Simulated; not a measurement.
Given:

HgBr:
Space group I4/mmm (No. 139); a = 4.6678 Å, b = 4.6678 Å, c = 11.2638 Å, α = 90.00°, β = 90.00°, γ = 90.00°

```tsv
atom	site	symmetry	x	y	z
Hg	4e	4mm	0.0000	0.0000	0.1145
Br	4e	4mm	0.0000	0.0000	0.3433
```
(The calculation used a cell of 4 atoms; values per cell refer to that cell.)

This is the r²SCAN+D4-relaxed structure.

Question: All from DFT-r²SCAN+D4 with PAW potentials, unless another level is named. Estimate the Bader charges.

Answer: Hg +0.45, Br -0.45 e.

The workflow started from a Materials Project entry (that database holds measured and hypothetical structures alike); the Crystallography Open Database files this formula in space group No. 139, but the cells were not matched. Whether it is the stable phase at ambient conditions was not checked. The r²SCAN+D4 relaxation kept the symmetry of its start; whether a distortion lowers the energy is not shown. Scalar-relativistic: spin–orbit coupling is off unless named, which matters more the heavier the elements.

Potentials: the later of the program's two PAW sets.
